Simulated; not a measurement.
MgGa2O4 (spinel, Fd-3m), PBE in a plane-wave PAW code. The conduction-band minimum lies at Γ, with 1 equivalent valley. Second derivatives d²E/dk² of the lowest band at one valley (eV·Å²), along Cartesian directions:

| direction | d²E/dk² |
|---|---|
| [100] | 27.28 |
| [010] | 27.28 |
| [001] | 27.28 |
| [110] | 27.27 |
| [101] | 27.27 |
| [011] | 27.27 |

Question: Find the principal effective masses, the density-of-states mass and the conductivity mass.

Answer: Off-diagonal terms follow from H_xy = H[110] − (H_xx + H_yy)/2, and m*/mₑ = 7.620 eV·Å² over each eigenvalue: 0.28, 0.28, 0.28. One valley's DOS mass (m₁m₂m₃)^(1/3) = 0.28, conductivity mass 3/(Σ 1/mᵢ) = 0.28 mₑ.

Question: What effective density of states Nc follows at 300 K for parabolic valleys?

Answer: Nc = 2.509e19 × 1 × (0.28)^(3/2) ≈ 3.7e18 cm⁻³.

Question: With the computed static dielectric constant 10.8 (mean of the diagonal), estimate a hydrogenic donor's binding energy and radius.

Answer: E = 13.606 eV × 0.28/10.8² ≈ 33 meV; a = 0.529 Å × ε/m* ≈ 20 Å. Semilocal masses tend to be too small when the gap is underestimated.

Symmetry was held in the PBE relaxation. Scalar-relativistic: spin–orbit coupling is off unless named, which matters more the heavier the elements.

Potentials: the later of the program's two PAW sets.
